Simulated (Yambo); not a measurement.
Yambo run on CdZnSe2 (space group P3m1, No. 156). The wavefunctions are norm-conserving PBE (stringent potentials; Quantum ESPRESSO, 120 Ry, without SOC) ones on a 3×3×2 mesh (44 occupied bands); a = 4.125 Å, b = 4.125 Å, c = 6.827 Å, α = 90.00°, β = 90.00°, γ = 120.00°.

Yambo input:

```
rim_cut
gw0
dyson
el_el_corr
HF_and_locXC
cohsex
em1s
RandQpts= 1000000
RandGvec= 1 Ry
EXXRLvcs= 120 Ry
VXCRLvcs= 480 Ry
Chimod= "HARTREE"
% BndsRnXs
 27 | 372 |
%
NGsBlkXs= 12 Ry
% LongDrXs
 1.0 | 1.0 | 1.0 |
%
ExtendOut
% QPkrange
 1 | 1 | 44 | 45 |
%
```

k points by index: 1 = Γ.

The o-*.qp file then holds:

```
#    K-point    Band    Eo [eV]    E [eV]    E-Eo [eV]    Vxc [eV]    Vnlxc [eV]    Sc|Eo [eV]    Re(Z)    Im(Z)
#
    1    44    0.000000    -2.632773    -2.632773    -16.29730    -18.99073    0.060653    1.000000    0.000000
    1    45    0.779299    -0.692355    -1.471653    -12.32994    -8.481413    -5.320179    1.000000    0.000000
```
(The two width columns are left out.) Convergence of these settings isn't established.

Geometry relaxed with PBEsol.

The structure is a Materials Project entry; no match was found in the copy of COD used, and its stability was not checked.
